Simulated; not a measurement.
Task: Monolayer ScGe2N4 (MA2Z4 (octahedral core, outer Z over the far inner Z)-type, P-3m1 in the vacuum cell, 7 atoms) is relaxed with PBE in a plane-wave PAW code. What in-plane lattice and thickness result?

Result: a = 3.123 Å; 7.38 Å between the outermost nuclei.

Electronic character: metallic. Work function: 7.09 eV. Gap with spin–orbit coupling: none. Highest zone-centre frequency: 94.3 meV. Dynamical stability at Γ: no clearly imaginary mode.

The layer was typed in or built on a layer type; whether it exists free-standing was not checked. The PBE relaxation kept the symmetry of its start. The workflow began spin-polarised and lost its moments. The cell computed holds one formula unit, so antiferromagnetic order between cells was not tried. Scalar-relativistic: spin–orbit coupling is off unless named, which matters more the heavier the elements.

Potentials: the later of the program's two PAW sets.
